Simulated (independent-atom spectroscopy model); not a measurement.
## X-ray reflectivity of WO₃ / SrTiO₃

Model calculation of the specular X-ray reflectivity by Parratt recursion with Névot-Croce roughness and Henke factors; no beam divergence or background; θ is the grazing angle of incidence, not 2θ. Photon energy 8047.8 eV; layers from the top.

| layer | density (g/cm³) | thickness (nm) | roughness of its top (nm) |
| --- | --- | --- | --- |
| WO₃ | 6.48 | 13.3 | 0.54 |
| SrTiO₃ | 5.12 | substrate | 0.82 |

(θ (°), log₁₀ R): (0.100, -0.02), (0.150, -0.03), (0.200, -0.04), (0.250, -0.06), (0.300, -0.13), (0.350, -0.56), (0.400, -1.06), (0.450, -1.54), (0.500, -1.81), (0.550, -1.93), (0.600, -2.08), (0.650, -2.30), (0.700, -2.54), (0.750, -2.74), (0.800, -2.84), (0.850, -2.91), (0.900, -3.01), (0.950, -3.16), (1.000, -3.34), (1.050, -3.49), (1.100, -3.58), (1.150, -3.64), (1.200, -3.71), (1.250, -3.83), (1.300, -3.97), (1.350, -4.11), (1.400, -4.21), (1.450, -4.28), (1.500, -4.34), (1.550, -4.43), (1.600, -4.55), (1.650, -4.68), (1.700, -4.79), (1.750, -4.87), (1.800, -4.94), (1.850, -5.02), (1.900, -5.12), (1.950, -5.23), (2.000, -5.34), (2.050, -5.44), (2.100, -5.52), (2.150, -5.60), (2.200, -5.70), (2.250, -5.80), (2.300, -5.91), (2.350, -6.01), (2.400, -6.11), (2.450, -6.19), (2.500, -6.29), (2.550, -6.39), (2.600, -6.50), (2.650, -6.60), (2.700, -6.70), (2.750, -6.80), (2.800, -6.90), (2.850, -7.00), (2.900, -7.11), (2.950, -7.22), (3.000, -7.32), (3.050, -7.43)

The reflectivity stays below one half from 0.35° on. Away from its ends the grid shows no minima deeper than 0.02 in log₁₀ R, and log₁₀ R is -7.4 at 3.05°.
